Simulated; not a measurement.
# Cu as a free-standing sheet: computed properties

Cu:
```yaml
crystal:
  lattice:
    - [2.38744, 0.00000, 0.00000]
    - [-1.19372, 2.06759, 0.00000]
    - [0.00000, 0.00000, 26.00000]
  atoms:
    - { symbol: Cu, position: [0.00000, 0.00000, 0.50000] }
```
The layer is periodic in x and y and isolated along z.

Method: r²SCAN+D4 (plane waves, PAW). Lattice and atoms are relaxed at this level; other levels are named.

### Structure

```
Property                                     Value
-------------------------------------  -----------
In-plane lattice                       a = 2.387 Å
Distance between the outermost nuclei       0.00 Å
```

### Electronic structure

```
Property                Result
--------------------  --------
Electronic character  metallic
Work function          about 4.7 to 4.9 eV
```

Space group P6/mmm (flat triangular-type). The layer was typed in or built on a layer type; whether it exists free-standing was not checked. It is flat by the symmetry kept. Symmetry was held in the r²SCAN+D4 relaxation; whether a distortion lowers the energy is not shown. No spin polarisation was allowed. The work function is not converged with the k-mesh: the Fermi level lies 4.90 eV below the vacuum level on a 30 × 30 mesh and 4.72 eV below it on a 48 × 48 mesh. The pairwise dispersion correction was not fitted to metals.

Potentials: the later of the program's two PAW sets.
